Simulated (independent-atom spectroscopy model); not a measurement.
k-ratios are calculated against notional pure-element standards by Monte Carlo with 8000 tracks; absorption is included, secondary fluorescence is not, and H to Be give no line.

Task: At 10 keV and take-off angle 40° a compound of density 11.198 g/cm³ gives the k-ratios Te Lα 0.461, Pt Mα 0.495. It holds only these elements. What is its simplest formula?

Result: The composition follows by iterating the matrix correction: Te₄Pt₃, with mass fractions Te 46.6 %, Pt 53.4 %. The matrix corrections, mass fraction over k-ratio, are Te 1.01, Pt 1.08; the escaping fractions of the generated X-rays are Te 0.90, Pt 0.83.

Run: 0.37 s of CPU time on 1 thread of Intel(R) Xeon(R) Processor @ 2.60GHz (shared host), peak memory 0.87 GiB. The time includes the standards where they had not yet been cached.
